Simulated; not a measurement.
Hf6O:
```cif
data_Hf6O
_chemical_formula_sum 'Hf6 O1'
_space_group_name_H-M_alt 'P-31m'
_space_group_IT_number 162
_space_group_name_Hall '-P 3 2'
_cell_length_a 5.49902
_cell_length_b 5.49902
_cell_length_c 5.06426
_cell_angle_alpha 90.000
_cell_angle_beta 90.000
_cell_angle_gamma 120.000
loop_
_atom_site_label
_atom_site_type_symbol
_atom_site_symmetry_multiplicity
_atom_site_Wyckoff_symbol
_atom_site_fract_x
_atom_site_fract_y
_atom_site_fract_z
_atom_site_occupancy
Hf1 Hf 6 k 0.33335 0.33335 0.74376 1
O1 O 1 a 0.00000 0.00000 0.00000 1
```

This is the PBEsol-relaxed structure.

Task: All from PBEsol (plane waves, PAW), unless another level is named. Estimate the electronic character.

Result: metallic (no gap).

Task: What about the density of states at the Fermi level?

Result: 0.47 states/eV per atom (mean over ±0.08 eV).

Task: Next, the formation energy from the elements (no fitted shifts)?

Result: -0.81 eV/atom.

The start of the workflow was typed in or built on a structure type; neither database checked (COD, Materials Project) lists it. Its standing as an ambient phase is unchecked. The cell was relaxed with PBEsol under the symmetry of its start; whether a distortion lowers the energy is not shown. No spin polarisation was allowed. The references are the lowest solids computed at this level, not always the standard phases (solids in place of the gases). Spin–orbit coupling is left out wherever it is not named.

Potentials: the earlier of the program's two PAW sets. The files were generated under PBE; for other functionals the program regenerates the frozen cores, and for LDA and PBEsol the local potential too.
